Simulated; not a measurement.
TiPbO3 (cubic perovskite, Pm-3m) at seven volumes, DFT-PBE with PAW potentials, scaled uniformly. One row is withheld.

| V (Å³/atom) | P (GPa) |
|---|---|
| 11.358 | 20.13 |
| 11.733 | 12.28 |
| 12.107 | 5.64 |
| 12.481 | -0.01 |
| 12.856 | ? |
| 13.230 | -8.86 |
| 13.605 | -12.30 |

Question: Fit the shown pressures and predict the withheld one.

Answer: P = (3/2)B₀(x^(7/2) − x^(5/2))[1 + (3/4)(B′ − 4)(x − 1)] with x = (V₀/V)^(2/3). Least squares on the six rows gives V₀ = 12.481 Å³/atom, B₀ = 173 GPa, B′ = 4.46. At V = 12.856, x = 0.9805 and P = -4.79 GPa. The run itself gave -4.79 GPa.

This is a known high-temperature phase of the composition, computed here at zero pressure and temperature. The cell was relaxed with PBE under the symmetry of its start. At this level the phase is dynamically unstable (imaginary phonons). The run is not spin-polarised. Spin–orbit coupling is left out wherever it is not named.

Potentials: the later of the program's two PAW sets.
